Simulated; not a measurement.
KNbO3 (cubic perovskite, space group No. 221) at seven volumes, the unnamed program at the PBE level (PAW), scaled uniformly. One row is withheld.

| V (Å³/atom) | P (GPa) |
|---|---|
| 11.881 | 20.46 |
| 12.272 | 12.48 |
| 12.664 | ? |
| 13.056 | -0.01 |
| 13.447 | -4.86 |
| 13.839 | -8.98 |
| 14.231 | -12.45 |

**Question.** Fit the shown pressures and predict the withheld one.

**Answer.** P = (3/2)B₀(x^(7/2) − x^(5/2))[1 + (3/4)(B′ − 4)(x − 1)] with x = (V₀/V)^(2/3). Least squares on the six rows gives V₀ = 13.055 Å³/atom, B₀ = 175 GPa, B′ = 4.52. At V = 12.664, x = 1.0205 and P = 5.70 GPa. The run itself gave 5.72 GPa.

Space group Pm-3m (cubic perovskite). This is a known high-temperature phase of the composition, computed here at zero pressure and temperature. The PBE relaxation kept the symmetry of its start. At this level the phase is dynamically unstable (imaginary phonons). The run is not spin-polarised.

Potentials: the later of the program's two PAW sets.
